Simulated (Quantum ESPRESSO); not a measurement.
SiPF3O3, convergence and cost over cutoff and k mesh

Simulated, not a measurement. The program is pw.x of Quantum ESPRESSO 7.5 (plane-wave density functional theory). The cell is made up: 8 atoms on a quartz lattice with one site empty, with randomly drawn elements, strain and displacements, not relaxed. PseudoDojo standard norm-conserving files (v0.5 for PBE, v0.4.1 for LDA and PBEsol) set the functional; there is no spin polarisation, spin-orbit coupling or dispersion term, and the masses in the input are unused placeholders.

Input of the run in row 4:

```
&control calculation='scf', pseudo_dir='./dojo.nc.sr.pbe.v0_5.standard.upf', outdir='./o', disk_io='medium', tprnfor=.true., tstress=.true. /
&system ibrav=0, nat=8, ntyp=4, nbnd=30, ecutwfc=84.00895049, nosym=.true., tot_charge=0,
 occupations='smearing', smearing='fd', degauss=0.0018374661
/
&electrons conv_thr=7.350e-09, electron_maxstep=60, /
ATOMIC_SPECIES
F 1.0 F.upf
O 1.0 O.upf
P 1.0 P.upf
Si 1.0 Si.upf
CELL_PARAMETERS angstrom
5.082 0.0 0.0
-2.541 4.4012 0.0
0.0 0.0 5.5781
ATOMIC_POSITIONS angstrom
Si 2.4727 0.0533 3.7446
P 1.3601 2.2783 0.0299
F 1.4383 1.2142 4.3984
O 3.2911 0.6757 2.5481
O 2.7252 2.5471 0.5941
F 0.2943 1.8713 1.2282
F -1.1098 3.2562 3.0815
O 0.8258 3.794 4.8818
K_POINTS automatic
5 5 4 1 1 1
```

The same cell was run at these settings. Meshes are shifted by half a step, and differences are from the last row, which is itself not exact.

```
cutoff (eV)     k mesh  k points solved  threshold (eV)  free energy less the last row's (eV)  pressure (GPa)  largest stress difference (GPa)  largest force difference (eV/Å)  iterations  wall time (s)  k-point pools                  processor
        800  2 x 2 x 2                4           1e-04                                 1.174          -14.80                            11.08                            0.020          10             43              1      AMD EPYC, Zen 5 class
       1143  1 x 1 x 1                1           1e-07                                 0.119           -4.13                             0.85                            0.577          15             37              1      AMD EPYC, Zen 5 class
        680  5 x 5 x 4               50           1e-07                                 5.149          -37.48                            33.81                            0.098          14            287              1      AMD EPYC, Zen 5 class
       1143  5 x 5 x 4               50           1e-07                                 0.002           -3.86                             0.02                            0.002          14            540              1      AMD EPYC, Zen 5 class
       1437  7 x 7 x 6              147           1e-07                                 0.000           -3.84                             0.00                            0.000          14            487              4  Intel Xeon, 2023 or later
```

Each pool is one process. Wall times include start-up and a band step at six k points, which weighs most on the coarsest meshes. The runs were on shared virtual cores whose load varied, so times are rough.